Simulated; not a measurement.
Relaxed SnS (rock salt):

```xyz
4
Lattice="0.0000 5.7438 5.7438 2.8719 2.8719 5.7438 2.8719 2.8719 0.0000" Properties=species:S:1:pos:R:3 pbc="T T T"
Sn     2.8719     2.8719     2.8719
Sn     2.8719     5.7438     5.7438
S      0.0000     0.0000     0.0000
S      2.8719     5.7438     2.8719
```

The atoms are displaced by Q × the pattern below (from a DFPT mode at X = (0.5, 0.5, 0.0), largest move 1; Q in Å), at fixed cell. (q is in reciprocal vectors of the primitive cell; the cell shown is doubled to hold the pattern.)

```json
[
 {"atom": "Sn1", "x": "0.000", "y": "0.000", "z": "-0.661"},
 {"atom": "Sn2", "x": "0.000", "y": "0.000", "z": "0.661"},
 {"atom": "S3", "x": "0.000", "y": "0.000", "z": "-1.000"},
 {"atom": "S4", "x": "0.000", "y": "0.000", "z": "1.000"}
]
```

Calculation: PBEsol (plane waves to 420 eV, PAW, scalar-relativistic). k mesh 14×14×14 (Γ-centred), Fermi-Dirac smearing 0.05 eV. The energy includes the smearing's −TS. SnS was relaxed with its symmetry unable to fall. The relaxation of SnS began in P3_121 and ended in this group. It is a saddle point, not a minimum: another mode at X is imaginary (48i cm⁻¹ by DFPT). This is one of several known forms of SnS; the measured ambient cells at hand have space group No. 62. The zero of ΔE is the undisplaced structure.

The scan covers Q from -0.180 to 0.180 Å in 13 points.

### Question
Which space group does the distorted structure have?

### Answer
P4/nmm (No. 129), lowered from Fm-3m.

### Question
What is the energy change at Q = 0.180 Å?

### Answer
97.9 meV/cell.

### Question
What harmonic wavenumber does the curvature at Q = 0 give?

### Answer
98 cm⁻¹.

(A displaced cell: forces are minus the slopes of the energy, force constants its curvatures, and phonons follow from these.)
